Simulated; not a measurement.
### Question
AlBW in space group Cmcm (No. 63; W on 4c, Al on 4c, B on 4c) is relaxed with DFT-PBEsol with PAW potentials. What lattice parameters of the conventional cell result?

### Answer
a = 3.192 Å, b = 13.916 Å, c = 3.102 Å.

### Question
Give the free coordinates with the occupied sites.

### Answer
In one choice of origin and axes:

```csv
atom,site,symmetry,x,y,z
W,4c,m2m,0.0000,0.0900,0.7500
Al,4c,m2m,0.0000,0.6997,0.2500
B,4c,m2m,0.0000,0.5343,0.2500
```

### Question
Is it a metal or does it have a gap at this level?

### Answer
No gap at this level.

The measured cell (COD 4343329, doi:10.1021/acs.inorgchem.5b00049; 293 K, pressure taken as ambient) has 11.51 Å³ per atom; the computed volume differs by -0.2 %, which includes thermal expansion and zero-point motion.

The workflow started from an entry of the Crystallography Open Database (COD, 293 K). Its standing as an ambient phase is unchecked. Symmetry was held in the PBEsol relaxation; its stability against distortions is not shown here. The run is not spin-polarised. Spin–orbit coupling is left out wherever it is not named.

Potentials: the later of the program's two PAW sets.
